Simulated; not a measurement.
# Zr$_{2}$SnSb$_{3}$ in the program, settings compared

Run with:

```bash
dft run input.yaml --threads 1 --pin off --max-ram 2560MiB --backend cpu --events-out ev --progress --plain --runs-dir out
```

Input:

```yaml
crystal:
  lattice:
    - [4.18166976, -0.05269226, 0.13683024]
    - [-0.05269226, 4.13894917, -0.15554925]
    - [0.3020064, -0.34332269, 8.84559133]
  atoms:
    - { symbol: Sn, position: [0.005912, 0.020285, 0.006363] }
    - { symbol: Zr, position: [0.009716, 0.498298, 0.726839] }
    - { symbol: Zr, position: [0.51728, 0.018025, 0.263606] }
    - { symbol: Sb, position: [0.487782, 0.500306, 0.992712] }
    - { symbol: Sb, position: [0.957801, 0.521052, 0.394242] }
    - { symbol: Sb, position: [0.484475, 0.997652, 0.613996] }
kpoints:
  mp_grid: { grid: [4, 4, 2], shift: [0.5, 0.0, 0.0] }
magnetization:
  spin_polarized: false
scf:
  occupations: { method: fermi_dirac, width: 0.0561 }
hamiltonian:
  pseudopotentials: { kind: paw }
  xc: pbesol
basis:
  ecutwfc: 420
output:
  forces: true
  stress: true
  eigenvalues: true
```

Origin of the cell: a known structure type with other elements, at an estimated volume, so it need not be a known compound.

Output of this run (shortened):

```
SCF iter   1: F=—  HF=-33434.107747 eV  Δρ=4.41e-3  dr2=6.46e-2
SCF iter   2: F=—  HF=-33434.099511 eV  Δρ=2.35e-3  dr2=2.01e-2
SCF iter   3: F=—  HF=-33434.097030 eV  Δρ=5.70e-4  dr2=2.72e-3
SCF iter   4: F=—  HF=-33434.096692 eV  Δρ=1.89e-4  dr2=2.00e-4
SCF iter   5: F=—  HF=-33434.096660 eV  Δρ=8.81e-5  dr2=2.62e-5
SCF iter   6: F=—  HF=-33434.096657 eV  Δρ=2.33e-5  dr2=2.41e-6
SCF iter   7: F=—  HF=-33434.096657 eV  Δρ=8.67e-6  dr2=2.08e-7  defer=1
SCF iter   8: F=-33434.096657 eV  HF=-33434.096657 eV  Δρ=3.08e-6  dr2=2.45e-8
SCF 1 converged in 8 iterations: F = -33434.096657 eV  dr2 = 2.45e-8
SCF converged after 8 iterations
Free energy (F): -33434.096657 eV
Harris-Foulkes:  -33434.096657 eV  (|F-HF|=9.25e-9)
Internal energy: -33434.069398 eV  (E = F + TS)
E sigma→0 (E₀):  -33434.083027 eV
Entropy (-TS):   -0.027259 eV (-4.543 meV/atom)
Fermi energy:    12.070440 eV
--- Per-component energies (eV) ---
  E_band       = -707.014185
  E_kinetic    = 1473.864653
  E_local      = -6572.528506  (includes V_loc(G=0)·N_el)
  E_nonlocal   = 1228.603806
  E_hartree    = 2970.054867
  E_xc         = -1112.451484
  E_vxc        = -767.642371  (∫ρ·V_xc dr)
  E_paw        = -23369.593272  (= ΣΔE_a)
  E_vpaw       = -2009.422737  (= ΣTr[D̂ρ^β])
  E_aug_tail   = 0.000041  (compensation charges beyond the density's cutoff)
  E_ewald      = -8053.631355
  E_core_change = 1.611852  (= ΣΔE_core)
  E_smearing   = -0.027259  (= −TS)
  Σ components = -33434.096657   (vs F -33434.096657, Δ=0.00e0)
--- Forces (eV/Å), atoms counted from 1 ---
  atom   1  Sn    -0.194448    -0.468527    -0.283509
  atom   2  Zr    -0.668812     0.181582     0.778487
  atom   3  Zr    -0.786655    -0.343157     0.153387
  atom   4  Sb     0.543774     0.496684     0.073378
  atom   5  Sb     0.579196     0.287019    -0.580429
  atom   6  Sb     0.526977    -0.153605    -0.141308
  max |Σ_I F_I| component: 3.21e-5 eV/Å
--- Stress (GPa, compression-positive) ---
       -5.919010       1.984412      -2.171984
        1.984412      -5.547422       2.355156
       -2.171984       2.355156      -4.204193
  P = ⅓ Tr σ = -5.2235 GPa (-52.235 kbar)
```

The same input was run again with these changes:

1. `scf.n_extra_bands` default → 32
2. `hamiltonian.hubbard` default → { sites: [{ species: Zr, l: d, u_eff: 3.0 }], double_counting: amf }
3. `scf.lower_state_search` default → light
4. `kpoints.mp_grid.kspacing` default → 0.3; `scf.max_iter` default → 80

```csv
run,end,SCF iterations,P (GPa),max force component (eV/Å),moment (μB),ΔE(σ→0) (meV/atom)
base,converged,8,-5.22,0.787,–,0
1,converged,7,-5.22,0.787,–,0.00
2,converged,10,-5.15,0.708,–,–
3,converged,8,-5.22,0.787,–,0.00
4,input refused,0,–,–,–,–
```

Energies are compared only where functional, datasets, charge and starting cell are the same.

Caveats of the base run: no moments, though an odd count or open d shells may carry them; no spin-orbit coupling, though heavy elements are present; the k mesh is coarse if the cell is a metal.

The base run ran for 13 s of wall time on 1 CPU thread(s) of a shared host, from the program's own first density.
